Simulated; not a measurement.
Na:
```yaml
crystal:
  lattice:
    - [3.75165, 0.00000, 0.00000]
    - [-1.87583, 3.24903, 0.00000]
    - [0.00000, 0.00000, 12.17072]
  atoms:
    - { symbol: Na, position: [0.00000, 0.00000, 0.00000] }
    - { symbol: Na, position: [0.00000, 0.00000, 0.50000] }
    - { symbol: Na, position: [0.33333, 0.66667, 0.25000] }
    - { symbol: Na, position: [0.66667, 0.33333, 0.75000] }
```

Relaxed with PBE. Special points in fractions of this cell's reciprocal vectors: Γ (0.000, 0.000, 0.000); M (0.500, 0.000, 0.000); K (0.333, 0.333, 0.000); A (0.000, 0.000, 0.500); L (0.500, 0.000, 0.500); H (0.333, 0.333, 0.500).

Task: List the band energies nearest the Fermi level at these points for plane-wave PAW PBE.

Result: In eV from the Fermi level; about four levels below and three above (degenerate sets whole), none deeper than 8.9 eV; points with the same levels are listed once.

```csv
k,below,above
Γ,-3.29 -2.25 -2.25,0.57 0.99 5.58 5.58
M,–,0.23 0.29 1.04
K,–,1.34 1.34 1.47
A,-3.03 -3.03 -0.98 -0.98,2.98 2.98 8.53 8.53
L,–,0.43 0.43 0.59 0.59
H,–,1.47 1.47 1.68 1.68
```

Space group P6_3/mmc (dhcp (α-La type)). The first step of the workflow began from a Materials Project structure, measured or hypothetical; the Crystallography Open Database files this formula in space group No. 194, but the cells were not matched. It is not the phase usual at ambient conditions (space group No. 229). The PBE relaxation kept the symmetry of its start; whether a distortion lowers the energy is not shown.

Potentials: the later of the program's two PAW sets.
